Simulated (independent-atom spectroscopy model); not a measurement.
**X-ray reflectivity of ZnO / SiO₂**

Model calculation of the specular X-ray reflectivity by Parratt recursion with Névot-Croce roughness and Henke factors; no beam divergence or background; θ is the grazing angle of incidence, not 2θ. Photon energy 10000 eV; layers from the top.

```
layer  density (g/cm³)  thickness (nm)  roughness of its top (nm)
  ZnO             5.31            4.04                       0.91
 SiO₂              2.2       substrate                       0.74
```

(θ (°), log₁₀ R): (0.100, -0.04), (0.150, -0.08), (0.200, -0.60), (0.250, -0.94), (0.300, -1.19), (0.350, -1.43), (0.400, -1.66), (0.450, -1.88), (0.500, -2.12), (0.550, -2.37), (0.600, -2.63), (0.650, -2.92), (0.700, -3.24), (0.750, -3.60), (0.800, -4.03), (0.850, -4.58), (0.900, -5.29), (0.950, -5.58), (1.000, -5.23), (1.050, -5.03), (1.100, -4.96), (1.150, -4.97), (1.200, -5.04), (1.250, -5.14), (1.300, -5.28), (1.350, -5.46), (1.400, -5.66), (1.450, -5.89), (1.500, -6.15), (1.550, -6.45), (1.600, -6.79), (1.650, -7.17), (1.700, -7.57), (1.750, -7.92), (1.800, -8.09), (1.850, -8.13), (1.900, -8.14), (1.950, -8.19), (2.000, -8.27), (2.050, -8.39), (2.100, -8.54), (2.150, -8.72), (2.200, -8.92)

The reflectivity stays below one half from 0.2° on. Away from its ends the grid shows 1 minimum deeper than 0.02 in log₁₀ R, and log₁₀ R is -8.9 at 2.2°.
